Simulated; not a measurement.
LaZrNO2 in space group I2_12_12_1 (No. 24; Pearson symbol oI20) under volume change, r²SCAN in a plane-wave PAW code, shape and atoms relaxed at each volume.

| V (Å³/atom) | E − E(relaxed) (meV/atom) | P (GPa) | gap on the k-mesh (eV) |
|---|---|---|---|
| 12.897 | 73.7 | 20.09 | 2.83 |
| 13.322 | 31.0 | 12.32 | 2.78 |
| 13.747 | 7.3 | 5.68 | 2.72 |
| 14.172 | 0.0 | 0.00 | 2.67 |
| 14.597 | 6.6 | -4.85 | 2.62 |
| 15.023 | 25.1 | -8.97 | 2.58 |
| 15.448 | 53.6 | -12.45 | 2.55 |

### Question
What does a third-order Birch–Murnaghan fit give for V₀, B₀ and B′?

### Answer
V₀ = 14.17 Å³/atom, B₀ = 174 GPa, B′ = 4.3.

### Question
How does the gap respond to pressure near equilibrium?

### Answer
dE_g/d ln V ≈ -1.6 eV, so dE_g/dP = −(dE_g/d ln V)/B₀ ≈ 9.1 meV/GPa (for the gap sampled on this mesh).

The start of the workflow was typed in or built on a structure type; neither database checked (COD, Materials Project) lists it. Whether it is the stable phase at ambient conditions was not checked. Symmetry was held in the r²SCAN relaxation; its stability against distortions is not shown here. No spin polarisation was allowed. Spin–orbit coupling is left out wherever it is not named.

Potentials: the earlier of the program's two PAW sets. The files were generated under PBE; for other functionals the program regenerates the frozen cores, and for LDA and PBEsol the local potential too.
